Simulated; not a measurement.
CdSe:
```
CELL_PARAMETERS angstrom
      0.00000     2.86856     2.86856
      2.86856     0.00000     2.86856
      2.86856     2.86856     0.00000
ATOMIC_POSITIONS crystal
  Cd 0.00000 0.00000 0.00000
  Se 0.50000 0.50000 0.50000
```

Relaxed with PBE. Special points in fractions of this cell's reciprocal vectors: Γ (0.000, 0.000, 0.000); X (0.500, 0.000, 0.500); U (0.625, 0.250, 0.625); K (0.375, 0.375, 0.750); L (0.500, 0.500, 0.500); W (0.500, 0.250, 0.750).

List the band energies nearest the Fermi level at these points for plane-wave PAW PBE with spin–orbit coupling.

In eV from the Fermi level; about four levels below and three above (degenerate sets whole), none deeper than 8.9 eV; points with the same levels are listed once.

| k | below | above |
|---|---|---|
| Γ | -0.52 -0.52 -0.52 -0.52 | 0.07 0.07 8.61 8.61 8.61 8.61 |
| X | -1.98 -1.98 -0.48 -0.48 | 5.44 5.44 9.67 9.67 |
| U | -3.57 -3.57 -1.44 -1.44 | 1.45 1.45 6.20 6.20 |
| L | -4.98 -4.98 -0.20 -0.20 | 0.03 0.03 2.97 2.97 |
| W | -3.15 -3.15 -3.04 -3.04 | 2.88 2.88 5.79 5.79 |

Space group Fm-3m (rock salt). This is a known high-pressure phase of the composition, computed here at zero pressure and temperature. Symmetry was held in the PBE relaxation; of distortions, only those at the zone centre were tested.

Potentials: the later of the program's two PAW sets.
